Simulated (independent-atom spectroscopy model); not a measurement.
Simulated: angle-resolved photoelectron peak ratio of a uniform film on a substrate, with effective attenuation lengths from TPP-2M inelastic mean free paths (nominal band gaps) corrected for elastic scattering by the single-scattering albedo, Dirac-Hartree-Slater cross sections, magic-angle geometry in the dipole approximation. Angles are from the surface normal. Film TaN (14.15 g/cm³) on Si (2.33 g/cm³), photon energy 1486.7 eV, peaks Ta 4d5/2 (film) and Si 2s (substrate).

Attenuation lengths: 1.38 nm for the film peak in the film, 1.44 nm for the substrate peak in the film and 2.75 nm in the substrate.

Q: The model is R = R∞·[1 − exp(−d/(L_f cos θ))]/exp(−d/(L_s cos θ)), with L_f and L_s the lengths of the film and substrate peaks in the film, and R∞ = 4.228 the ratio of the two bulk signals. How thick is the film?

```
emission angle (°)  film/substrate ratio
                 0                  16.9
                10                  17.4
                20                  19.2
                30                  22.8
                40                  30.1
                45                  36.5
                50                  46.8
                55                  64.5
```

A: d = 2.3 nm. At normal emission 1 − exp(−d/L_f) = 0.812 and exp(−d/L_s) = 0.203, which gives R ≈ 16.9.
